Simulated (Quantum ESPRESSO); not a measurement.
```
CELL_PARAMETERS angstrom
      5.62304     0.00000     0.00000
      0.00000     5.62304     0.00000
      0.00000     0.00000     5.79344
ATOMIC_POSITIONS crystal
  Cs 0.00000 0.00000 0.00000
  Pb 0.50000 0.50000 0.50000
  Cl 0.00000 0.50000 0.50000
  Cl 0.50000 0.00000 0.50000
  Cl 0.50000 0.50000 0.00000
```
The cell was made here from a computed Materials Project entry: strained by +2 % along the cube axis and by -1 % across it, atoms relaxed (PBE without dispersion, pw.x of a modified build of Quantum ESPRESSO, symmetry kept). The parent is CsPbCl3 in Pm-3m. Stability against distortions was not tested.

A lattice sum over point charges, one formal value an element (Cs +1, Pb +2, Cl -1), with no Sternheimer factor, costs far less than a self-consistent run. Taken along the main axis of each site's self-consistent tensor, it gives:

```tsv
site	V along that axis, point charges (a.u.)
Cs (atom 1)	0.000
Pb (atom 2)	0.002
Cl1 (atoms 3, 4)	0.037
Cl2 (atom 5)	0.031
```

Problem. How do the values of PBE PAW (JTH datasets; density from pw.x of Quantum ESPRESSO, gradients reconstructed from it by a script) compare?

Solution. 
| site | Vzz, PAW (a.u.) | PAW over point charges |
|---|---|---|
| Cs | 0.022 | – |
| Pb | 0.643 | – |
| Cl1 | 0.858 | 23 |
| Cl2 | 0.871 | 28 |
  Cores are frozen. Against all-electron runs on small test molecules, this scheme's |Vzz| missed by −3 to −9 % on Cl. Cs, Pb had no test against all-electron runs. Spin–orbit coupling is left out, a limit on Cs, Pb.
